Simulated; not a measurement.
In2Te3:
```xyz
45
Lattice="0.0000 9.2096 9.2096 9.2096 0.0000 9.2096 9.2096 9.2096 0.0000" Properties=species:S:1:pos:R:3 pbc="T T T"
In    13.7499     7.7537     7.7537
In    10.6654    10.6654    13.7499
In     4.6692     7.7537    10.6654
In     7.7537    10.6654     4.6692
In    13.7499    10.6654    10.6654
In    10.6654     7.7537     4.6692
In     4.6692    10.6654     7.7537
In     7.7537     7.7537    13.7499
In    10.6654     4.6692     7.7537
In    10.6654    13.7499    10.6654
In     7.7537    13.7499     7.7537
In     7.7537     4.6692    10.6654
In     4.6048     4.6048     7.7202
In     1.4893     4.6048     4.6048
In     4.6048     4.6048     1.4893
In     7.7202     4.6048     4.6048
In     4.6048     1.4893     4.6048
In     4.6048     7.7202     4.6048
Te     6.4868     9.2096     9.2096
Te     9.2096     9.2096     6.4868
Te    11.9324     9.2096     9.2096
Te     9.2096     9.2096    11.9324
Te     9.2096    11.9324     9.2096
Te     9.2096     6.4868     9.2096
Te     6.3970     2.8126     9.0110
Te     0.1985     6.3970     6.3970
Te     2.8126     2.8126     0.1985
Te     9.0110     6.3970     2.8126
Te     6.3970     6.3970     0.1985
Te     0.1985     2.8126     2.8126
Te     2.8126     6.3970     9.0110
Te     9.0110     2.8126     6.3970
Te     2.8126     0.1985     2.8126
Te     2.8126     9.0110     6.3970
Te     6.3970     9.0110     2.8126
Te     6.3970     0.1985     6.3970
Te    12.4587    12.4587    12.4587
Te    15.1700    15.1700    12.4587
Te    15.1700    12.4587    15.1700
Te    12.4587    15.1700    15.1700
Te    12.0512     6.3680    12.0512
Te     6.3680    12.0512    12.0512
Te     6.3680     6.3680     6.3680
Te    12.0512    12.0512     6.3680
Te     0.0000     0.0000     0.0000
```

Relaxed with PBEsol. Special points in fractions of this cell's reciprocal vectors: Γ (0.000, 0.000, 0.000); X (0.500, 0.000, 0.500); U (0.625, 0.250, 0.625); K (0.375, 0.375, 0.750); L (0.500, 0.500, 0.500); W (0.500, 0.250, 0.750).

### Question
List the band energies nearest the Fermi level at these points for DFT-PBEsol without spin polarisation with PAW potentials.

### Answer
In eV from the Fermi level; about four levels below and three above (degenerate sets whole), none deeper than 8.9 eV; points with the same levels are listed once.

```
k                    below                above
-  -----------------------  -------------------
Γ  -0.19 -0.07 -0.07 -0.07  0.12 0.24 0.24 0.24
X  -0.78 -0.70 -0.19 -0.19  0.24 0.76 0.87 0.87
U  -0.85 -0.60 -0.36 -0.14       0.38 0.73 0.84
L  -0.85 -0.78 -0.08 -0.08  0.10 0.54 0.62 0.62
W  -0.92 -0.54 -0.38 -0.20       0.53 0.66 0.85
```

Space group F-43m. The workflow started from a Materials Project entry (that database holds measured and hypothetical structures alike); the Crystallography Open Database files this formula in space group No. 216, but the cells were not matched. Its standing as an ambient phase is unchecked. The cell was relaxed with PBEsol under the symmetry of its start; its stability against distortions is not shown here. The Te atom at the origin has only other Te atoms around it and no In within bonding distance, so its p shell stays partly filled and this cell comes out metallic, whereas ordinary In2Te3 is a semiconductor. Such an open shell may favour a magnetic moment, which was not tried here and would shift the levels near the Fermi level. The Fermi level is unsure by some 0.05 eV on such meshes. Spin–orbit coupling is left out wherever it is not named.

Potentials: the earlier of the program's two PAW sets. The files were generated under PBE; for other functionals the program regenerates the frozen cores, and for LDA and PBEsol the local potential too.
